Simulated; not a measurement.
Space group Fd-3m, origin choice 1 (No. 227); a = b = c = 5.7564 Å, α = β = γ = 90.00°

```
atom  site  symmetry       x       y       z
----  ----  --------  ------  ------  ------
W       8a      -43m  0.0000  0.0000  0.0000
```

Problem. Which lines does a powder of this crystal give with Co Kα radiation (λ = 1.79026 Å)?

Solution. Simulated powder pattern, Co Kα, λ = 1.79026 Å (kinematic, ideal powder, no thermal factors, no anomalous dispersion; the 30 strongest lines at most, above 1 %, up to 2θ = 90°):

| 2θ (°) | d (Å) | I/Imax (%) | hkl |
|---|---|---|---|
| 31.25 | 3.323 | 100 | (111) |
| 52.19 | 2.035 | 77 | (220) |
| 62.09 | 1.736 | 47 | (311) |
| 76.93 | 1.439 | 13 | (400) |
| 85.35 | 1.321 | 21 | (331) |

The structure was relaxed: PBEsol, not spin-polarised, no dispersion term. The cell is a decorated prototype, which may or may not be a known phase. Analysis: spglib and pymatgen, 0.01 Å.
